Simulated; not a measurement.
# MoSi2-type ThPt₂

Level of theory: DFT, PBEsol, scalar-relativistic, no spin polarisation; plane waves to 420 eV with PAW datasets, Γ-centred 12×12×12 mesh, 0.05 eV Gaussian smearing; PAW files: the program's generated set soft_2.

```
Th Pt
1.0
    -1.87068    1.87068    4.42103
     1.87068   -1.87068    4.42103
     1.87068    1.87068   -4.42103
Th Pt
1 2
Direct
  0.00000 0.00000 0.00000
  0.33692 0.33692 0.00000
  0.66308 0.66308 0.00000
```

This is a trial structure made by placing the elements on a prototype's sites, so it needn't be the stable form.

The cell is relaxed to zero pressure at this level.

The cell has space group I4/mmm (read at 0.01 Å). In it the stress is 0.00, 0.00, 0.08, 0.00, 0.00, 0.00 GPa, so the shape isn't fully relaxed, and the largest force component 0.008 eV/Å. Each change below starts from this cell, without further relaxation. Stress is in GPa, positive in compression, in the order xx, yy, zz, yz, xz, xy; energies are counted from the cell above and are free energies with the smearing's entropy, which match forces and stress in a metal.

Task: What happens when atom 3 (Pt) is moved by 0.02 Å along y?

Result: The energy changes by 0.5 meV per cell, and the force on it along the shift is -0.0451 eV/Å (−F/u = 2.26 eV/Å²). Stress: 0.01, 0.01, 0.08, -0.11, 0.00, 0.00.
```tsv
atom	Fx (eV/Å)	Fy	Fz
Th1	0.000	0.051	-0.001
Pt2	0.000	-0.006	-0.007
Pt3	0.000	-0.045	0.008
```

Task: What stress follows from an engineering strain of 3 % in yz, atoms carried along?

Result: 0.10, 0.06, 0.16, -0.58, 0.00, 0.00 GPa; the energy changes by 3.4 meV per cell.
```tsv
atom	Fx (eV/Å)	Fy	Fz
Th1	0.000	0.000	0.000
Pt2	0.000	0.067	-0.013
Pt3	0.000	-0.067	0.013
```
The change of the stress over the strain gives a clamped-atom stiffness of about 19.4 GPa for this component.
In a harmonic crystal the energy would rise by V(½Cε² − σ₀ε), with σ₀ the stress of the unstrained cell, = 3.4 meV, which matches.

Scalar-relativistic only: spin–orbit splittings of the heavy atoms' levels are missing.

Cost: 3 timed runs behind this (PBEsol single point; inputs of 3 atoms) took 7.9 to 13 s of wall time each, on 4 threads (processor not recorded). The program was a development build.
